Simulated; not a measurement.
A run. Input:

Input:
```yaml
crystal:
  lattice:
    - [4.644931, 0.0, 0.0]
    - [0.0, 4.644931, 0.0]
    - [0.0, 0.0, 29.0]
  periodic: [true, true, false]
  atoms:
    - { symbol: B, position: [0.0, 0.0, 0.5] }
    - { symbol: B, position: [0.5, 0.5, 0.5] }
    - { symbol: P, position: [0.1548415, 0.6548415, 0.5256631] }
    - { symbol: P, position: [0.8451585, 0.3451585, 0.5256631] }
    - { symbol: P, position: [0.6548415, 0.8451585, 0.4743369] }
    - { symbol: P, position: [0.3451585, 0.1548415, 0.4743369] }
kpoints:
  mp_grid: { grid: [6, 6, 1] }
hamiltonian:
  xc: r2scan
  dispersion: d4
  pseudopotentials: { kind: paw }
scf:
  occupations: { method: gaussian, width: 0.05 }
relax:
  f_tol: 0.02
  max_steps: 150
  cell: {}
output:
  eigenvalues: true
```

Output (shortened):

```
Relaxation: its limit of steps is 150 (relax.max_steps)
Pseudopotentials: kind: paw
Pseudopotential: B, paw, valence charge 3
Pseudopotential: P, paw, valence charge 5
Functional definition: r2SCAN
Crystal: 6 atoms, lattice volume = 625.686 Å³
Basis set: ecut = 500 eV, 15901 PW (Γ), exchange–correlation on 144×144×864 points (64 copies of the dense FFT grid, shifted against one another)
Bands: 19, of which v1, the nominal top of the filled ones, is band 13 counted from 1 (12 counted from 0)
Symmetry: 8 space group operations
Space group: P-421m (ITA 113), of the structure as read, at distance tolerance 8.6e-5 Å
k-points: 10 of 36
PAW frozen core: B, regenerated for the run's functional
PAW frozen core: P, regenerated for the run's functional
Initial wavefunctions: pseudopotential atomic-orbital guess
Eigensolver: davidson
Functional: x = r2scan, c = r2scan; τ floored in thin density (d = 2e-4 eV/Å³)
all-band conjugate gradients solve this SCF's bands
SCF 1 converged in 7 iterations: F = -3348.371358 eV  dr2 = 4.84e-8
relax step   1: F+E_penalty+E_count = -3348.37135832 eV  Δ(F+E_penalty+E_count) = +0.000e0 eV  max|allowed force component| = 1.742e0 eV/Å  Δτ_max = 0.0000 Å  P = +5.067 N/m  Ω = 625.686 Å³  fix = [c, alpha, beta]  reactions: c +0.000 N/m  (7 SCF iters, dr2 …
density extrapolation: transplant  |δρ|_rms = 1.979e-2 e/Å³  SAD shift = 2.128e-2 e/Å³
Crystal: 6 atoms, lattice volume = 613.780 Å³
Basis set: ecut = 500 eV, 15629 PW (Γ), exchange–correlation on 144×144×864 points (64 copies of the dense FFT grid, shifted against one another)
Initial density: handed on by an earlier stage of this run
Initial wavefunctions: those handed on with the density
SCF 2 converged in 6 iterations: F = -3349.106074 eV  dr2 = 1.48e-7
relax step   2: F+E_penalty+E_count = -3349.10607376 eV  Δ(F+E_penalty+E_count) = -7.347e-1 eV  max|allowed force component| = 6.504e-1 eV/Å  Δτ_max = 0.1579 Å  P = +1.031 N/m  Ω = 613.780 Å³  energy of the carried Pulay correction = +2.123e-4 eV  fix = [c, …
density extrapolation: transplant  |δρ|_rms = 1.916e-2 e/Å³  SAD shift = 1.706e-2 e/Å³
Crystal: 6 atoms, lattice volume = 592.618 Å³
Basis set: ecut = 500 eV, 15037 PW (Γ), exchange–correlation on 144×144×864 points (64 copies of the dense FFT grid, shifted against one another)
SCF 3 converged in 6 iterations: F = -3349.194323 eV  dr2 = 4.93e-7
relax step   3: F+E_penalty+E_count = -3349.19432250 eV  Δ(F+E_penalty+E_count) = -8.825e-2 eV  max|allowed force component| = 2.825e-1 eV/Å  Δτ_max = 0.1247 Å  P = +0.176 N/m  Ω = 592.618 Å³  energy of the carried Pulay correction = +5.998e-4 eV  fix = [c, …
density extrapolation: transplant  |δρ|_rms = 1.888e-2 e/Å³  SAD shift = 4.144e-3 e/Å³
Crystal: 6 atoms, lattice volume = 598.466 Å³
Basis set: ecut = 500 eV, 15269 PW (Γ), exchange–correlation on 144×144×864 points (64 copies of the dense FFT grid, shifted against one another)
SCF 4 converged in 6 iterations: F = -3349.214746 eV  dr2 = 1.42e-7
relax step   4: F+E_penalty+E_count = -3349.21474615 eV  Δ(F+E_penalty+E_count) = -2.042e-2 eV  max|allowed force component| = 1.745e-2 eV/Å  Δτ_max = 0.0293 Å  P = -0.085 N/m  Ω = 598.466 Å³  energy of the carried Pulay correction = +4.914e-4 eV  fix = [c, …
density extrapolation: transplant  |δρ|_rms = 1.892e-2 e/Å³  SAD shift = 2.789e-4 e/Å³
Crystal: 6 atoms, lattice volume = 598.444 Å³
SCF 5 converged in 5 iterations: F = -3349.214841 eV  dr2 = 7.87e-9
relax step   5: F+E_penalty+E_count = -3349.21484057 eV  Δ(F+E_penalty+E_count) = -9.442e-5 eV  max|allowed force component| = 2.507e-3 eV/Å  Δτ_max = 0.0020 Å  P = -0.014 N/m  Ω = 598.444 Å³  energy of the carried Pulay correction = +4.918e-4 eV  fix = [c, …
Crystal: 6 atoms, lattice volume = 598.444 Å³
Initial wavefunctions: pseudopotential atomic-orbital guess (no wavefunctions were taken with the density)
SCF 6 converged in 6 iterations: F = -3349.214407 eV  dr2 = 1.02e-11
relax step   6: F+E_penalty+E_count = -3349.21440715 eV  Δ(F+E_penalty+E_count) = +4.334e-4 eV  max|allowed force component| = 2.524e-3 eV/Å  Δτ_max = 0.0000 Å  P = -0.015 N/m  Ω = 598.444 Å³  fix = [c, alpha, beta]  reactions: c  0.000 N/m  stress off target …
SCF converged after 6 iterations
Free energy (F): -3349.214407 eV
Harris-Foulkes:  -3349.214407 eV  (|F-HF|=5.37e-11)
Internal energy: -3349.208073 eV  (E = F + TS)
E sigma→0 (E₀):  -3349.211240 eV
Entropy (-TS):   -0.006334 eV (-1.056 meV/atom)
Fermi energy:    -5.223289 eV
--- Per-component energies (eV) ---
  E_band       = -300.356692
  E_kinetic    = 377.211435
  E_local      = -18352.097351  (includes V_loc(G=0)·N_el)
  E_nonlocal   = 156.175451
  E_hartree    = 8940.155021
  E_xc         = -294.622963
  E_vxc        = -341.655795  (∫ρ·V_xc dr)
  E_paw        = -2463.247827  (= ΣΔE_a)
  E_vpaw       = -36.989887  (= ΣTr[D̂ρ^β])
  E_aug_tail   = -0.000001  (compensation charges beyond the density's cutoff)
  E_vtau       = 16.689488  (kinetic-family band-sum trace: ∫τ·v_τ [+ j·A + Jᵃ·Aᵃ] dr)
  E_ewald      = 8288.032069
  E_disp       = -0.413656  (pairwise vdW)
  E_core_change = -0.400253  (= ΣΔE_core)
  E_smearing   = -0.006334  (= −TS)
  E_closure    = 0.000000  (closes the sum)
  Σ components = -3349.214407   (vs F -3349.214407, Δ=0.00e0)
--- Forces (eV/Å), atoms counted from 1 ---
  atom   1  B      0.00000000     0.00000000     0.00000000
  atom   2  B      0.00000000     0.00000000     0.00000000
  atom   3  P     -0.00252405    -0.00252405    -0.00131661
  atom   4  P      0.00252405     0.00252405    -0.00131661
  atom   5  P     -0.00252405     0.00252405     0.00131661
  atom   6  P      0.00252405    -0.00252405     0.00131661
  max |Σ_I F_I| component: 2.26e-16 eV/Å
--- 2D stress c σ (N/m, compression-positive) ---
       -0.015390       0.000000       0.000000
        0.000000      -0.015390       0.000000
        0.000000       0.000000       0.000000
  P = ½ c Tr σ = -0.0154 N/m
  The stress holds the Pulay correction. Without it, at fixed plane waves: P = -0.0233 N/m
  The stress includes an estimate of the error left by incomplete SCF convergence (largest component 0.0000 N/m …
--- Band table (eV; the first three rows and the last of 10) ---
  k-point 0: bands = ["-20.6274", "-17.4150", "-14.6780", "-14.6780", "-13.7044", "-11.3687", "-10.4100", "-9.2139", "-9.2139", "-8.7877", "-7.5432", "-6.3547", "-6.2059", "-6.2059", "-2.6174", "-1.9524 (-1.9523°)", "-1.9524 (-1.9523°)", "-0.9162", "-0.2639"]
  k-point 1: bands = ["-20.4610", "-17.5707", "-15.4142", "-14.6650", "-12.8240", "-11.7575", "-10.0762", "-9.5409", "-9.4028", "-8.7152", "-7.2111", "-6.5952", "-6.0954", "-5.9771", "-2.0887", "-2.0793", "-1.8409", "-0.5455", "0.0017"]
  k-point 2: bands = ["-19.9709", "-18.2597", "-15.6431", "-14.7907", "-12.2681", "-12.1515", "-10.1906", "-9.4959", "-8.9208", "-8.8756", "-7.3426", "-7.0970", "-5.5719", "-5.1941", "-2.2381", "-1.7070", "-1.2554", "-0.0849", "0.2717"]
  k-point 9: bands = ["-18.1986", "-18.1986", "-17.1915", "-17.1915", "-11.6657", "-11.6657", "-10.6844", "-10.6844", "-7.2421", "-7.2421", "-6.4232", "-6.4232", "-5.1630", "-5.1630", "-0.8449", "-0.8449", "-0.4558", "-0.4558", "-0.4303"]
  ° read free of the cell's end (the report's vacuum.weakly_bound_levels)
  band table: 19 of 19 bands, residual norms ≤ 1.0e-3 eV
--- Relaxed structure (5 steps of the walk, 5 accepted, 1 SCFs on fresh bases) ---
  F+E_penalty+E_count = -3349.21440715 eV   max|allowed force component| = 2.524e-3 eV/Å   (the final SCF, on the basis selected at the relaxed cell)
to start a new deck from the relaxed geometry:
  cell:  # Å, volume = 598.4442 Å³
    - [4.542687295101164, 0.0, 3.624189217969468e-81]
    - [0.0, 4.542687295101164, -4.258938727879774e-96]
    - [2.2627136403342606e-80, -2.659010932746115e-95, 29.0]
  atoms:
    - { symbol: B, position: [0.0, 0.0, 0.5] }
    - { symbol: B, position: [0.5, 0.5, 0.5] }
    - { symbol: P, position: [0.165962022562515, 0.665962022562515, 0.5340353193483794] }
    - { symbol: P, position: [0.834037977437485, 0.334037977437485, 0.5340353193483794] }
    - { symbol: P, position: [0.665962022562515, 0.834037977437485, 0.46596468065162056] }
    - { symbol: P, position: [0.334037977437485, 0.165962022562515, 0.46596468065162056] }
```

Cost: about 5 core-minutes (a rough figure) on shared cores.

Space group P-42_1m (buckled pentagonal (penta-graphene)-type). The layer was typed in or built on a layer type; whether it exists free-standing was not checked. Symmetry was held in the r²SCAN+D4 relaxation; its stability against distortions is not shown here.

Potentials: the later of the program's two PAW sets.

The program is a plane-wave DFT code.
